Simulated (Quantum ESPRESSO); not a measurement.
**Cs$_{2}$KYF$_{6}$ (Fm-3m) under strain**

```
Cs2KYF6
1.0
    0.00000     4.81064     4.81064
    4.81064     0.00000     4.81064
    4.81064     4.81064     0.00000
K Cs Y F
1 2 1 6
Direct
  0.50000   0.50000   0.50000
  0.75000   0.75000   0.75000
  0.25000   0.25000   0.25000
  0.00000   0.00000   0.00000
  0.77288   0.22712   0.22712
  0.22712   0.77288   0.77288
  0.22712   0.77288   0.22712
  0.77288   0.22712   0.77288
  0.22712   0.22712   0.77288
  0.77288   0.77288   0.22712
```
The cell was made here from a computed Materials Project entry: atoms relaxed in the unchanged cell (PBE without dispersion, pw.x of a modified build of Quantum ESPRESSO, symmetry kept). The parent is Cs2KYF6 in Fm-3m; whether this form has been observed was not checked. Stability against distortions was not tested. The run has no spin polarisation.

The last row's change in full: strained by +2 % along the cube axis and by -1 % across it, atoms relaxed (PBE, pw.x of Quantum ESPRESSO); the other rows go along the same path.

Method: field gradients by the PAW reconstruction of the field gradient on a scalar-relativistic PBE ground state (Quantum ESPRESSO, JTH datasets), 22.5 Ha, k-mesh 4×4×4 through Γ. Values are those of the named site's first atom. Cores are frozen. Against all-electron runs on small test molecules, this scheme's |Vzz| missed by +10 % on K, −6 to +4 % (−29 % in KF) on F. Cs, Y had no test against all-electron runs. Spin–orbit coupling is left out, a limit on Cs.

Unchanged cell: Vzz K (a.u.) = 0.000, Vzz Cs (a.u.) = 0.000, Vzz Y (a.u.) = 0.000, Vzz F1 (a.u.) = 0.053, Vzz F2 (a.u.) = 0.053.

How do these values move along the path (axial strain (%): -2, +2)?


```tsv
axial strain (%)	Vzz K (a.u.)	Vzz Cs (a.u.)	Vzz Y (a.u.)	Vzz F1 (a.u.)	Vzz F2 (a.u.)
-2	-0.137	0.014	-0.164	0.066	0.022
0	0.000	0.000	0.000	0.053	0.053
+2	0.129	-0.004	0.145	0.038	0.077
```

As single numbers, gradients under 0.02 a.u. lie near what cutoff and mesh leave (some 0.003 a.u. in our sweeps); these rows share cutoff and mesh counts, so their differences are steadier.
